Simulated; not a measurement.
Given:

CoIrN$_{2}$:
```yaml
crystal:
  lattice:
    - [1.36718, 0.78934, 6.09979]
    - [-1.36718, 0.78934, 6.09979]
    - [0.00000, -1.57868, 6.09979]
  atoms:
    - { symbol: Co, position: [0.50000, 0.50000, 0.50000] }
    - { symbol: Ir, position: [0.00000, 0.00000, 0.00000] }
    - { symbol: N, position: [0.89383, 0.89383, 0.89383] }
    - { symbol: N, position: [0.10617, 0.10617, 0.10617] }
```

This is the PBE-relaxed structure.

### Question
All from the unnamed program at the PBE level (PAW), unless another level is named. Predict the electronic character.

### Answer
metallic (no gap).

### Question
What about the density of states at the Fermi level?

### Answer
0.96 states/eV per atom (mean over ±0.08 eV).

### Question
What about the formation energy from the elements (no fitted shifts)?

### Answer
0.39 eV/atom.

Space group R-3m. The start of the workflow was typed in or built on a structure type; neither database checked (COD, Materials Project) lists it. Its standing as an ambient phase is unchecked. The cell was relaxed with PBE under the symmetry of its start; whether a distortion lowers the energy is not shown. The workflow began spin-polarised and lost its moments. Its formation energy is positive at this level, so the cell may be metastable or incomplete. The references are the lowest solids computed at this level, not always the standard phases (solids in place of the gases). Spin–orbit coupling is left out wherever it is not named.

Potentials: the earlier of the program's two PAW sets.
